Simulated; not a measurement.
BP (rock salt, space group No. 225), PBEsol (plane waves, PAW), all energies at zero smearing, with the estimated change up to a 700 eV cutoff added, with one set of potentials and settings (totals compare only within such a set). Cell of 2 atoms (1 P, 1 B): -891.625 eV.

```json
[
 {"element": "P", "reference phase": "Cmce, 4 atoms in the cell", "E (eV/atom)": "-740.0363"},
 {"element": "B", "reference phase": "R-3m, 12 atoms in the cell", "E (eV/atom)": "-152.6704"}
]
```

Formation energy per atom, worked out: (-891.625 − 1×(-740.0363) − 1×(-152.6704))/2 = 0.541 eV/atom (52 kJ per mol of atoms), at 0 K, without zero-point energy or fitted corrections.

Space group Fm-3m (rock salt). The start of the workflow was typed in or built on a structure type; neither database checked (COD, Materials Project) lists it. It is not the phase usual at ambient conditions (space group No. 216). Symmetry was held in the PBEsol relaxation; of distortions, only those at the zone centre were tested. Its formation energy is positive at this level, so the cell may be metastable or incomplete. The references are the lowest solids computed at this level, not always the standard phases.

Potentials: the earlier of the program's two PAW sets. The files were generated under PBE; for other functionals the program regenerates the frozen cores, and for LDA and PBEsol the local potential too.
